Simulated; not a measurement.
AgW:
```
CELL_PARAMETERS angstrom
      2.66015     0.00000     0.00000
      0.00000     2.66015     0.00000
      0.00000     0.00000     4.48203
ATOMIC_POSITIONS crystal
  Ag 0.00000 0.00000 0.00000
  W  0.50000 0.50000 0.50000
```

Relaxed with PBEsol. Special points in fractions of this cell's reciprocal vectors: Γ (0.000, 0.000, 0.000); X (0.000, 0.500, 0.000); M (0.500, 0.500, 0.000); Z (0.000, 0.000, 0.500); R (0.000, 0.500, 0.500); A (0.500, 0.500, 0.500).

Q: List the band energies nearest the Fermi level at these points for PBEsol with spin–orbit coupling (plane waves, PAW).

A: In eV from the Fermi level; about four levels below and three above (degenerate sets whole), none deeper than 8.9 eV; points with the same levels are listed once.

```json
[
 {"k": "Γ", "below": "-2.63 -2.63 -0.08 -0.08", "above": "2.80 2.80 3.18 3.18"},
 {"k": "X", "below": "-3.53 -3.53 -2.33 -2.33", "above": "0.46 0.46 1.16 1.16"},
 {"k": "M", "below": "-2.46 -2.46 -2.20 -2.20", "above": "0.13 0.13 0.32 0.32"},
 {"k": "Z", "below": "-3.34 -3.34 -1.77 -1.77", "above": "2.12 2.12 2.44 2.44"},
 {"k": "R", "below": "-1.48 -1.48 -0.72 -0.72", "above": "0.21 0.21 1.49 1.49"},
 {"k": "A", "below": "-2.45 -2.45 -2.44 -2.44", "above": "1.14 1.14 7.16 7.16"}
]
```

Space group P4/mmm (L1₀ or tetragonal B2). The start of the workflow was typed in or built on a structure type; neither database checked (COD, Materials Project) lists it. Its standing as an ambient phase is unchecked. The PBEsol relaxation kept the symmetry of its start. In PBEsol without spin–orbit coupling the shear constant C66 comes out slightly negative (-6.7 GPa), which hints at a mechanical instability; it comes from a single k-mesh, and such constants of metals are sensitive to the mesh. The run is not spin-polarised. Its formation energy is positive at this level, so it is not the ground state.

Potentials: the earlier of the program's two PAW sets. The files were generated under PBE; for other functionals the program regenerates the frozen cores, and for LDA and PBEsol the local potential too.
